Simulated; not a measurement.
# How far is this AlPt from the hull?

These are results of an electronic-structure code, DFT PBE, scalar-relativistic, plane waves, PAW, not measurements. All cells share a 420 eV cutoff and Γ-centred k meshes spaced at most about 0.3 Å⁻¹ (about 0.25 or finer for metals, 2π included). No spin polarisation.

Formation energies are uncorrected and refer to the elements' standard structures at the same level.

Temperature and zero-point effects are left out. Spin–orbit coupling, which can matter for Pt, is left out.

The competitors are the elements and 8 reference phases of this chemical system (from databases or known types: Al21Pt8, Al2Pt, Al3Pt, Al3Pt2, Al3Pt5, AlPt, AlPt2, AlPt3), relaxed at the same level; other known phases may be missing.

The candidate was reached from: HfS type (P-6m2).

```cif
data_structure
_symmetry_space_group_name_H-M 'P-6m2'
_symmetry_Int_Tables_number 187
_cell_length_a 3.7476
_cell_length_b 3.7476
_cell_length_c 2.7935
_cell_angle_alpha 90.000
_cell_angle_beta 90.000
_cell_angle_gamma 120.000
_cell_volume 33.98
loop_
_atom_site_label
_atom_site_type_symbol
_atom_site_symmetry_multiplicity
_atom_site_Wyckoff_symbol
_atom_site_fract_x
_atom_site_fract_y
_atom_site_fract_z
_atom_site_occupancy
Al1 Al 1 a 0.00000 0.00000 0.00000 1
Pt1 Pt 1 f 0.66667 0.33333 0.50000 1
```

Question: Is it stable, and against what?

Answer: Not the lowest form: another structure of the same formula lies lower. Its formation energy is -0.896 eV/atom. The lowest competing phase at this composition is this:

```
phase      space group             source  share of atoms  ΔE_f (eV/atom)
 AlPt  P2_13 (No. 198)  Materials Project          1.0000          -1.033
```

The candidate lies 137 meV/atom above this phase. The candidate matches no cell in the subsets of the Crystallography Open Database and the Materials Project at hand. It is metastable at best. Whether it is a true minimum wasn't tested by phonons. It has the tungsten carbide type.
